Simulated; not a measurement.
# Two states of La2NiO4

```
La Ni O
1.0
     0.00000    3.84489    0.00000
     3.84489    0.00000    0.00000
     1.92245    1.92245   -6.23656
La Ni O
2 1 4
Cartesian
  1.9224 1.9224 -1.8086
  3.8449 3.8449 -4.4280
  0.0000 0.0000 0.0000
  0.0000 1.9224 0.0000
  1.9224 0.0000 0.0000
  1.9224 1.9224 -4.3406
  3.8449 3.8449 -1.8959
```

Level: r2SCAN, with U_eff = 5.73 eV on Ni d (all-electron-ortho-atomic projectors); 500 eV; 5×5×5 Γ-centred mesh; fermi-dirac occupations (width 0.1 eV); the program, fixed geometry.

State A: no moments (no spin polarisation). State B: Ni3 up (collinear spin).

Task: Which state is lower, and how do they differ?

Result: State B is lower by 284.1 meV an atom at zero smearing; in free energy at this smearing B lies -280.9 meV an atom from A.

```csv
state,free energy (meV/atom),largest moment in a small sphere (μB),net moment (μB/cell),gap on mesh (eV),pressure (GPa),largest force (eV/Å)
A,280.9,0.00,0.00,metal,0.5,2.16
B,0.0,1.64,1.88,metal,6.1,4.79
```

Origin: a known structure type with other elements, at an estimated volume, so it need not be a known compound. Caveats: another magnetic order, which this cell may not hold, can open a gap; the k mesh is coarse if the cell is a metal; atoms or cell far from equilibrium.

Of two timed runs behind this (inputs of 7 atoms), the shorter took 45 s of wall time and the longer 2.2 min, on one thread (processor not recorded). Launch command: `dft run input.yaml --threads 1 --pin off --max-ram 2560MiB --backend cpu --events-out ev --progress --plain --runs-dir out`. The program was a development build.
